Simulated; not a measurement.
Input file for the program:

Input:
```yaml
crystal:
  lattice:
    - [-1.575, 1.575, 1.575]
    - [1.575, -1.575, 1.575]
    - [1.575, 1.575, -1.575]
  atoms:
    - { symbol: Mo, position: [0.0, 0.0, 0.0] }
kpoints:
  mp_grid: { grid: [15, 15, 15] }
basis: { xc_grid: 2 }
hamiltonian:
  xc: lda
  pseudopotentials: { paw: { folder: ./paw }, kind: paw }
scf:
  occupations: { method: gaussian, width: 0.1 }
relax:
  f_tol: 0.02
  max_steps: 150
  cell: {}
output: { eigenvalues: true }
```

Output (shortened):

```
Pseudopotential: Mo, paw, valence charge 14
Functional definition: SPW92
Crystal: 1 atoms, lattice volume = 15.628 Å³
Basis set: ecut = 420 eV, 321 PW (Γ), exchange–correlation on 40×40×40 points (8 copies of the dense FFT grid, shifted against one another)
Bands: 11, of which v1, the nominal top of the filled ones, is band 7 counted from 1 (6 counted from 0)
Symmetry: 48 space group operations
Space group: Im-3m (ITA 229), of the structure as read, at distance tolerance 2.5e-5 Å
k-points: 120 of 3375
SCF iter   1: F=—  HF=-4843.601895 eV  |F-HF|=—  |Δ(HF+E_count)|=         —  Δρ=1.10e-1  dr2=1.86e0  ethr=3.10e-3  ⟨swp⟩=5.0  Hψ=7367  notcnv=0
preconditioner: auto → none
SCF iter   2: F=—  HF=-4842.885784 eV  |F-HF|=—  |Δ(HF+E_count)|=   7.16e-1  Δρ=3.30e-2  dr2=5.59e-2  ethr=3.10e-3  ⟨swp⟩=2.0  Hψ=3476  notcnv=0  defer=10
SCF iter   3: F=—  HF=-4842.870369 eV  |F-HF|=—  |Δ(HF+E_count)|=   1.54e-2  Δρ=1.34e-2  dr2=9.23e-3  ethr=3.99e-4  ⟨swp⟩=1.0  Hψ=1398  notcnv=0  defer=10
SCF iter   4: F=—  HF=-4842.867677 eV  |F-HF|=—  |Δ(HF+E_count)|=   2.69e-3  Δρ=4.69e-4  dr2=9.13e-6  ethr=6.59e-5  ⟨swp⟩=1.8  Hψ=1772  notcnv=0  defer=10
SCF iter   5: F=—  HF=-4842.867676 eV  |F-HF|=—  |Δ(HF+E_count)|=   3.41e-7  Δρ=6.05e-5  dr2=2.04e-7  ethr=6.52e-8  ⟨swp⟩=2.0  Hψ=2132  notcnv=0  defer=10
SCF iter   6: F=-4842.867676 eV  HF=-4842.867676 eV  |F-HF|=1.64e-11  |Δ(HF+E_count)|=   5.74e-8  Δρ=5.66e-6  dr2=2.03e-9  ethr=7.14e-10  ⟨swp⟩=5.2  Hψ=5912  notcnv=0
SCF 1 converged in 6 iterations: F = -4842.867676 eV  dr2 = 2.03e-9
relax step   1: F+E_penalty+E_count = -4842.86767627 eV  Δ(F+E_penalty+E_count) = +0.000e0 eV  max|allowed force component| = 0.000e0 eV/Å  Δτ_max = 0.0000 Å  P = -9.691 GPa  Ω = 15.628 Å³  (6 SCF iters, dr2 threshold 1.00e-7 eV, accepted)
Crystal: 1 atoms, lattice volume = 14.004 Å³
Basis set: ecut = 420 eV, 249 PW (Γ), exchange–correlation on 40×40×40 points (8 copies of the dense FFT grid, shifted against one another)
iter 1 solved again at ethr=1.59e-5 eV; its pass at ethr=3.10e-3 eV (dr2=2.22e-3 eV) is discarded
SCF iter   1: F=—  HF=-4842.804940 eV  |F-HF|=—  |Δ(HF+E_count)|=         —  Δρ=7.00e-3  dr2=2.25e-3  ethr=1.59e-5  ⟨swp⟩=1.1  Hψ=10464  notcnv=0
preconditioner: auto → none
SCF iter   2: F=—  HF=-4842.805356 eV  |F-HF|=—  |Δ(HF+E_count)|=   4.17e-4  Δρ=3.16e-3  dr2=4.38e-4  ethr=1.59e-5  ⟨swp⟩=1.0  Hψ=1320  notcnv=0
SCF iter   3: F=—  HF=-4842.805554 eV  |F-HF|=—  |Δ(HF+E_count)|=   1.98e-4  Δρ=5.09e-4  dr2=2.54e-5  ethr=3.13e-6  ⟨swp⟩=1.1  Hψ=1336  notcnv=0
SCF iter   4: F=—  HF=-4842.805548 eV  |F-HF|=—  |Δ(HF+E_count)|=   5.88e-6  Δρ=7.63e-5  dr2=1.85e-7  ethr=1.81e-7  ⟨swp⟩=2.0  Hψ=1967  notcnv=0
SCF iter   5: F=-4842.805548 eV  HF=-4842.805548 eV  |F-HF|=4.09e-11  |Δ(HF+E_count)|=   4.99e-8  Δρ=2.19e-6  dr2=1.33e-10  ethr=7.14e-10  ⟨swp⟩=5.0  Hψ=6024  notcnv=0
SCF 2 converged in 5 iterations: F = -4842.805548 eV  dr2 = 1.33e-10
relax step   2: F+E_penalty+E_count = -4842.80554846 eV  Δ(F+E_penalty+E_count) = +6.213e-2 eV  max|allowed force component| = 0.000e0 eV/Å  Δτ_max = 0.0000 Å  P = +25.039 GPa  Ω = 14.004 Å³  energy of the carried Pulay correction = +3.924e-5 eV  (5 SCF …
Crystal: 1 atoms, lattice volume = 15.138 Å³
iter 1 solved again at ethr=1.12e-5 eV; its pass at ethr=3.10e-3 eV (dr2=1.56e-3 eV) is discarded
SCF iter   1: F=—  HF=-4842.884256 eV  |F-HF|=—  |Δ(HF+E_count)|=         —  Δρ=5.05e-3  dr2=1.41e-3  ethr=1.12e-5  ⟨swp⟩=1.0  Hψ=9706  notcnv=0
preconditioner: auto → none
SCF iter   2: F=—  HF=-4842.884425 eV  |F-HF|=—  |Δ(HF+E_count)|=   1.69e-4  Δρ=2.16e-3  dr2=2.29e-4  ethr=1.01e-5  ⟨swp⟩=2.0  Hψ=1986  notcnv=0
SCF iter   3: F=—  HF=-4842.884535 eV  |F-HF|=—  |Δ(HF+E_count)|=   1.10e-4  Δρ=4.80e-4  dr2=1.83e-5  ethr=1.64e-6  ⟨swp⟩=1.0  Hψ=1320  notcnv=0
SCF iter   4: F=—  HF=-4842.884534 eV  |F-HF|=—  |Δ(HF+E_count)|=   6.44e-7  Δρ=4.24e-5  dr2=6.44e-8  ethr=1.30e-7  ⟨swp⟩=2.0  Hψ=1943  notcnv=0
SCF iter   5: F=—  HF=-4842.884534 eV  |F-HF|=—  |Δ(HF+E_count)|=   3.67e-7  Δρ=2.07e-6  dr2=5.18e-10  ethr=4.60e-10  ⟨swp⟩=2.9  Hψ=2173  notcnv=0
SCF iter   6: F=-4842.884534 eV  HF=-4842.884534 eV  |F-HF|=9.09e-13  |Δ(HF+E_count)|=  1.50e-10  Δρ=1.62e-7  dr2=1.85e-12  ethr=1.00e-12  ⟨swp⟩=3.9  Hψ=5731  notcnv=0
SCF 3 converged in 6 iterations: F = -4842.884534 eV  dr2 = 1.85e-12
relax step   3: F+E_penalty+E_count = -4842.88453430 eV  Δ(F+E_penalty+E_count) = -1.686e-2 eV  max|allowed force component| = 0.000e0 eV/Å  Δτ_max = 0.0000 Å  P = -1.097 GPa  Ω = 15.138 Å³  energy of the carried Pulay correction = +1.140e-5 eV  (6 SCF iters, accepted)
Crystal: 1 atoms, lattice volume = 15.082 Å³
iter 1 solved again at ethr=2.57e-8 eV; its pass at ethr=3.10e-3 eV (dr2=3.59e-6 eV) is discarded
SCF iter   1: F=—  HF=-4842.884732 eV  |F-HF|=—  |Δ(HF+E_count)|=         —  Δρ=2.39e-4  dr2=2.92e-6  ethr=2.57e-8  ⟨swp⟩=2.0  Hψ=9020  notcnv=0
preconditioner: auto → none
SCF iter   2: F=—  HF=-4842.884732 eV  |F-HF|=—  |Δ(HF+E_count)|=   3.99e-7  Δρ=1.11e-4  dr2=6.25e-7  ethr=2.09e-8  ⟨swp⟩=1.0  Hψ=1320  notcnv=0
SCF iter   3: F=-4842.884732 eV  HF=-4842.884732 eV  |F-HF|=1.08e-8  |Δ(HF+E_count)|=   1.90e-7  Δρ=1.15e-5  dr2=1.58e-8  ethr=7.14e-10  ⟨swp⟩=3.0  Hψ=4796  notcnv=0
SCF 4 converged in 3 iterations: F = -4842.884732 eV  dr2 = 1.58e-8
relax step   4: F+E_penalty+E_count = -4842.88473209 eV  Δ(F+E_penalty+E_count) = -1.978e-4 eV  max|allowed force component| = 0.000e0 eV/Å  Δτ_max = 0.0000 Å  P = -0.020 GPa  Ω = 15.082 Å³  energy of the carried Pulay correction = +1.273e-5 eV  (3 SCF iters, …
Crystal: 1 atoms, lattice volume = 15.082 Å³
iter 1 solved again at ethr=2.80e-8 eV; its pass at ethr=3.10e-3 eV (dr2=3.91e-6 eV) is discarded
SCF iter   1: F=—  HF=-4842.884719 eV  |F-HF|=—  |Δ(HF+E_count)|=         —  Δρ=1.67e-5  dr2=2.12e-8  ethr=2.80e-8  ⟨swp⟩=3.4  Hψ=11479  notcnv=0
preconditioner: auto → none
SCF iter   2: F=—  HF=-4842.884718 eV  |F-HF|=—  |Δ(HF+E_count)|=   1.03e-6  Δρ=5.54e-6  dr2=5.60e-10  ethr=1.51e-10  ⟨swp⟩=2.0  Hψ=1983  notcnv=0
SCF iter   3: F=—  HF=-4842.884718 eV  |F-HF|=—  |Δ(HF+E_count)|=  6.20e-10  Δρ=2.51e-6  dr2=1.10e-10  ethr=4.00e-12  ⟨swp⟩=1.0  Hψ=1320  notcnv=0
SCF iter   4: F=-4842.884718 eV  HF=-4842.884718 eV  |F-HF|=9.09e-13  |Δ(HF+E_count)|=  1.69e-10  Δρ=6.18e-8  dr2=9.18e-14  ethr=1.00e-12  ⟨swp⟩=4.0  Hψ=5196  notcnv=0
SCF 5 converged in 4 iterations: F = -4842.884718 eV  dr2 = 9.18e-14
relax step   5: F+E_penalty+E_count = -4842.88471842 eV  Δ(F+E_penalty+E_count) = +1.367e-5 eV  max|allowed force component| = 0.000e0 eV/Å  Δτ_max = 0.0000 Å  P = -0.018 GPa  Ω = 15.082 Å³  stress off target by 1.75e-2 GPa  SCF on the basis re-selected at …
basis re-selected at this cell: Δ(F+E_penalty+E_count) = +1.367e-5 eV, ΔP = +0.002 GPa vs the last step
SCF converged after 4 iterations
Stability not checked: this state was not tested for a lower state beside it, because too few of the mixer's solves of this state at the end of the SCF gave a …
Free energy (F): -4842.884718 eV
Harris-Foulkes:  -4842.884718 eV  (|F-HF|=9.09e-13)
Internal energy: -4842.880686 eV  (E = F + TS)
E sigma→0 (E₀):  -4842.882702 eV
Entropy (-TS):   -0.004032 eV (-4.032 meV/atom)
Fermi energy:    21.628371 eV
--- Per-component energies (eV) ---
  E_band       = -46.628792
  E_kinetic    = 424.263436
  E_local      = -749.843741  (includes V_loc(G=0)·N_el)
  E_nonlocal   = 153.179792
  E_hartree    = 254.719400
  E_xc         = -175.941804
  E_vxc        = -220.305345  (∫ρ·V_xc dr)
  E_paw        = -3099.951161  (= ΣΔE_a)
  E_vpaw       = -163.361782  (= ΣTr[D̂ρ^β])
  E_aug_tail   = 0.000046  (compensation charges beyond the density's cutoff)
  E_ewald      = -1649.779470
  E_core_change = 0.472816  (= ΣΔE_core)
  E_smearing   = -0.004032  (= −TS)
  E_closure    = 0.000000  (closes the sum)
  Σ components = -4842.884718   (vs F -4842.884718, Δ=0.00e0)
  [band-id]    e_kinetic+e_local+e_nonlocal+2·e_hartree+e_vxc+e_vpaw+e_augmentation_tail = -46.628794   (vs E_band -46.628792, Δ=-1.60e-6)
--- Forces (eV/Å), atoms counted from 1 ---
  atom   1  Mo     0.00000000     0.00000000     0.00000000
  max |Σ_I F_I| component: 0.0 eV/Å
--- Stress (GPa, compression-positive) ---
       -0.017509       0.000000       0.000000
        0.000000      -0.017509       0.000000
        0.000000       0.000000      -0.017509
  P = ⅓ Tr σ = -0.0175 GPa (-0.175 kbar)
--- Band table (eV; the first three rows and the last of 120) ---
  k-point 0: bands = ["-39.4784", "-12.6963", "-12.6963", "-12.6963", "14.3220", "20.2364", "20.2364", "20.2364", "23.3685", "23.3685", "36.4509"]
  k-point 1: bands = ["-39.4655", "-12.7699", "-12.7188", "-12.6970", "14.5271", "20.1196", "20.2172", "20.4310", "23.1961", "23.3715", "36.6061"]
  k-point 2: bands = ["-39.4286", "-12.9748", "-12.7820", "-12.6987", "15.0945", "19.8058", "20.1268", "21.0031", "22.8731", "23.3917", "36.9395"]
  k-point 119: bands = ["-38.9606", "-13.7794", "-13.7659", "-13.7659", "16.0006", "16.0394", "25.5780", "25.5780", "25.7987", "30.7194", "31.4220"]
--- Relaxed structure (4 steps of the walk, 3 accepted, 1 SCFs on fresh bases) ---
  F+E_penalty+E_count = -4842.88471842 eV   max|allowed force component| = 0.000e0 eV/Å   (the final SCF, on the basis selected at the relaxed cell)
  cell:  # Å, volume = 15.0819 Å³
    - [-1.5564382693331602, 1.5564382693331602, 1.5564382693331602]
    - [1.5564382693331602, -1.5564382693331602, 1.5564382693331602]
    - [1.5564382693331602, 1.5564382693331602, -1.5564382693331602]
  atoms:
    - { symbol: Mo, position: [0.0, 0.0, 0.0] }
```

Cost: roughly 10 core-seconds on shared cores.

Symmetry was held in the LDA relaxation. No spin polarisation was allowed. Spin–orbit coupling is left out wherever it is not named.

Potentials: the earlier of the program's two PAW sets. The files were generated under PBE; for other functionals the program regenerates the frozen cores, and for LDA and PBEsol the local potential too.

The program is a plane-wave DFT code.
